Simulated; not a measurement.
Method: LDA, no spin polarisation; PAW, plane waves to 420 eV, 6×6×6 Γ-centred mesh, fermi-dirac occupations (width 0.1 eV), atoms fixed.

Computed maps in the lattice plane spanned by a (left to right, 4.90 Å, 15 points from zero) and b (bottom to top, 4.90 Å, 15 points from zero), 60° apart, at height 0.249 along c. The fields are smooth PAW ones with compensation charges, not the true ones near nuclei.

Valence density. Digits on a logarithmic scale: 0 up to 0.03 e/Å³, each further digit a factor of 1.6, 9 from 1.3 e/Å³ up:
```
456876410002444
347999741000112
137999963000000
025999995100000
113699996300000
333468986300002
566556665310013
799865555431124
899986555654324
799997556898644
589999656999964
568998645999996
656776534799997
655554322479998
556654210136786
```

ELF. Ten even steps from '0' (0.00) to '9' (0.83):
```
013675200003552
017999840000010
017977983000000
005984897100000
001699997300000
310048996200002
775101332000014
999820100000005
998981111343003
796596112899610
289799203999960
028999402985892
111577401797796
111011100389997
101110000048996
```

Task: The cell is VF₃. Which atoms lie within 0.2 Å of this plane, and where (fractions of a and b)?

Result: F at (0.18, 0.32), F at (0.75, 0.18), F at (0.32, 0.75). The whole cell:
```xyz
8
Lattice="2.4478 4.2397 0.0000 -2.4478 4.2397 0.0000 0.0000 -2.8265 4.1241" Properties=species:S:1:pos:R:3 pbc="T T T"
V     0.0000    0.0000    0.0000
F    -0.3645    1.4131    1.0269
F     1.4063    3.2175    1.0269
F    -1.0418    3.8488    1.0269
F     0.3645    4.2399    3.0972
F    -1.4063    2.4354    3.0972
F     1.0418    1.8041    3.0972
V     0.0000    2.8265    2.0621
```

Origin: a known structure type with other elements, at an estimated volume, so it need not be a known compound. Caveats: no spin polarisation, so a magnetic state may lie lower; atoms or cell far from equilibrium.

Run time: the run behind this (8 atoms in its input) took 1.8 min on one thread (processor not recorded). Command: `dft run input.yaml --threads 1 --pin off --max-ram 2560MiB --backend cpu --events-out ev --progress --plain --runs-dir out`. The program was a development build.
